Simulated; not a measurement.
An input:

Input:
```yaml
crystal:
  lattice:
    - [4.9364633801, 0.0, 0.0]
    - [0.0, 4.9364633801, 0.0]
    - [0.0, 0.0, 3.38900169]
  atoms:
    - { symbol: Pb, position: [0.0, 0.0, 0.0] }
    - { symbol: Pb, position: [0.5, 0.5, 0.5] }
    - { symbol: O, position: [0.307402336, 0.307402336, 0.0] }
    - { symbol: O, position: [0.192597664, 0.807402336, 0.5] }
    - { symbol: O, position: [0.692597664, 0.692597664, 0.0] }
    - { symbol: O, position: [0.807402336, 0.192597664, 0.5] }
kpoints:
  mp_grid: { grid: [8, 8, 12] }
  band_path:
    path:
      - [[0.0, 0.0, 0.0], [0.0, 0.5, 0.0], [0.5, 0.5, 0.0], [0.0, 0.0, 0.0], [0.0, 0.0, 0.5], [0.0, 0.5, 0.5], [0.5, 0.5, 0.5], [0.0, 0.0, 0.5]]  # Γ-X-M-Γ-Z-R-A-Z
      - [[0.0, 0.5, 0.0], [0.0, 0.5, 0.5]]  # X-R
      - [[0.5, 0.5, 0.0], [0.5, 0.5, 0.5]]  # M-A
    npoints: 12
basis: { xc_grid: 2 }
hamiltonian:
  xc: lda
  pseudopotentials: { kind: paw }
scf:
  n_extra_bands: 12
  convergence: { dr2_threshold: 0.0000000001 }
  occupations: { method: gaussian, width: 0.05 }
checkpoint: { write: metal.run }
output:
  forces: true
  stress: true
  eigenvalues: true
  cutoff_correction: 700 eV
  dos:
    e_range: [-15.0, 12.0]
    de: 0.05
    nscf_kmesh: { grid: [13, 13, 18] }
    projected: { site_lists: { cell: [O, Pb] } }
```

### Question
How many symmetry operations and irreducible k-points will the run report?

### Answer
16 operations, 105 of 768 k-points.

### Question
With a cutoff of 420 eV, how many plane waves at Γ?

### Answer
1615.

It took about 60 core-seconds (a rough figure) on shared server cores.

Space group P4_2/mnm (rutile). The cell keeps a stress of up to 0.2 GPa. The cell was relaxed with LDA under the symmetry of its start; of distortions, only those at the zone centre were tested, and one mode there is weakly imaginary. A small band overlap can be real or an error of a semilocal functional. Scalar-relativistic: spin–orbit coupling is off unless named, which matters more the heavier the elements.

Potentials: the later of the program's two PAW sets.

The program is a plane-wave DFT code.
